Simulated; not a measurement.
An input:

Input:
```yaml
crystal:
  lattice:
    - [0.0, 3.777655, 3.777655]
    - [3.777655, 0.0, 3.777655]
    - [3.777655, 3.777655, 0.0]
  atoms:
    - { symbol: Sc, position: [0.5, 0.5, 0.5] }
    - { symbol: Sc, position: [0.75, 0.75, 0.75] }
    - { symbol: Al, position: [0.125, 0.125, 0.125] }
    - { symbol: Al, position: [0.625, 0.125, 0.125] }
    - { symbol: Al, position: [0.125, 0.125, 0.625] }
    - { symbol: Al, position: [0.125, 0.625, 0.125] }
kpoints:
  mp_grid: { grid: [10, 10, 10] }
hamiltonian:
  xc: r2scan
  pseudopotentials: { kind: paw }
scf:
  occupations: { method: gaussian, width: 0.1 }
relax:
  f_tol: 0.01
  max_steps: 60
  cell: { stress_tol: 0.015 }
output: { eigenvalues: true }
```

**Question.** How many symmetry operations and irreducible k-points will the run report?

**Answer.** 48 operations, 47 of 1000 k-points.

**Question.** With a cutoff of 500 eV, how many plane waves at Γ?

**Answer.** 2733.

It took very roughly 50 core-seconds on shared server cores.

Space group Fd-3m (cubic Laves (MgCu2 type)). The first step of the workflow began from a Materials Project structure, measured or hypothetical; the Crystallography Open Database copy checked does not list it. Its standing as an ambient phase is unchecked. The cell was relaxed with r²SCAN under the symmetry of its start; whether a distortion lowers the energy is not shown. The run is not spin-polarised.

Potentials: the later of the program's two PAW sets.

The program is a plane-wave DFT code.
